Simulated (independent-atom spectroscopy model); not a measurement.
k-ratios are calculated against notional pure-element standards by Monte Carlo with 8000 tracks; absorption is included, secondary fluorescence is not, and H to Be give no line.

Question: At 5 keV and take-off angle 52.5° a compound of density 13.219 g/cm³ gives the k-ratios Sr Lα 0.220, Pt Mα 0.762. It holds only these elements. What is its simplest formula?

Answer: The composition follows by iterating the matrix correction: SrPt₂, with mass fractions Sr 18.3 %, Pt 81.7 %. The matrix corrections, mass fraction over k-ratio, are Sr 0.83, Pt 1.07; the escaping fractions of the generated X-rays are Sr 0.95, Pt 0.95.

Run: 0.15 s of CPU time on 1 thread of Intel(R) Xeon(R) Processor @ 2.60GHz (shared host), peak memory 0.87 GiB. The time includes the standards where they had not yet been cached.
